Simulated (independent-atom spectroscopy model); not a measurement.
**X-ray reflectivity of Ta / InP**

Simulated: specular X-ray reflectivity by Parratt recursion with Névot-Croce roughness and Henke factors; no beam divergence or background; θ is the grazing angle of incidence, not 2θ. Photon energy 17479.3 eV; layers from the top.

| layer | density (g/cm³) | thickness (nm) | roughness of its top (nm) |
| --- | --- | --- | --- |
| Ta | 15.29 | 6.18 | 0.87 |
| InP | 4.81 | substrate | 0.31 |

```
θ (°)  log₁₀ R
  0.1    -0.04
 0.15    -0.11
  0.2    -0.26
 0.25    -0.54
  0.3    -1.03
 0.35    -1.85
  0.4    -4.16
 0.45    -2.73
  0.5    -2.52
 0.55    -2.68
  0.6    -3.05
 0.65    -3.62
  0.7    -4.04
 0.75    -3.90
  0.8    -3.84
 0.85    -3.94
  0.9    -4.14
 0.95    -4.37
    1    -4.54
 1.05    -4.64
  1.1    -4.73
 1.15    -4.83
  1.2    -4.96
 1.25    -5.09
  1.3    -5.22
 1.35    -5.34
  1.4    -5.45
 1.45    -5.57
  1.5    -5.69
 1.55    -5.80
  1.6    -5.92
 1.65    -6.04
  1.7    -6.16
 1.75    -6.28
  1.8    -6.40
 1.85    -6.52
  1.9    -6.64
 1.95    -6.76
    2    -6.88
 2.05    -7.01
```

The reflectivity stays below one half from 0.25° on. Away from its ends the grid shows 2 minima deeper than 0.02 in log₁₀ R, and log₁₀ R is -7.0 at 2.05°.
